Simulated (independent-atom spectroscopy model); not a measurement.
## CaPdF₄: microprobe k-ratios

Material: CaPdF₄, density 4.575 g/cm³ (from a DFT-relaxed cell). Simulated microprobe data: single-scattering Monte Carlo (8000 tracks, Dirac elastic cross sections, Joy-Luo stopping), k-ratios against notional pure-element standards, absorption on the way out, no fluorescence or Coster-Kronig feeding. H to Be give no line. Absorption of lines under 1 keV comes from tables that are poor there, so their k-ratios are uncertain by tens of per cent; lines near an edge of the matrix are ill-defined too.

Beam 10 keV at normal incidence, take-off angle 52.5°.

```tsv
line	mass share (%)	k-ratio	k / mass fraction	escaping fraction	mean depth (nm)
Ca Kα	18.0	0.184	1.02	0.93	160
Pd Lα	47.8	0.408	0.85	0.96	170
F Kα	34.2	0.193	0.56	0.44	210
```

Run: 0.43 s of CPU time on 1 thread of Intel(R) Xeon(R) Processor @ 2.60GHz (shared host), peak memory 0.87 GiB. The time includes the standards where they had not yet been cached.
